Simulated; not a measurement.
LiBeSb in space group P6_3mc (No. 186; Li on 2a, Be on 2b, Sb on 2b), plane-wave PAW r²SCAN. The conduction-band minimum lies at M, with 3 equivalent valleys. Second derivatives d²E/dk² of the lowest band at one valley (eV·Å²), along Cartesian directions:

| direction | d²E/dk² |
|---|---|
| [100] | 55.04 |
| [010] | 4.923 |
| [001] | 5.362 |
| [110] | 29.99 |
| [101] | 30.21 |
| [011] | 5.143 |

Task: Find the principal effective masses, the density-of-states mass and the conductivity mass.

Result: Off-diagonal terms follow from H_xy = H[110] − (H_xx + H_yy)/2, and m*/mₑ = 7.620 eV·Å² over each eigenvalue: 0.14, 1.4, 1.5. One valley's DOS mass (m₁m₂m₃)^(1/3) = 0.67, conductivity mass 3/(Σ 1/mᵢ) = 0.35 mₑ.

Task: What effective density of states Nc follows at 300 K for parabolic valleys?

Result: Nc = 2.509e19 × 3 × (0.67)^(3/2) ≈ 4.1e19 cm⁻³.

The first step of the workflow began from a Materials Project structure, measured or hypothetical; the Crystallography Open Database files this formula in space group No. 186, but the cells were not matched. Whether it is the stable phase at ambient conditions was not checked. Symmetry was held in the r²SCAN relaxation; of distortions, only those at the zone centre were tested. Scalar-relativistic: spin–orbit coupling is off unless named, which matters more the heavier the elements.

Potentials: the later of the program's two PAW sets.

Edges and masses are those of Kohn–Sham bands, whose gap is no quasiparticle gap.
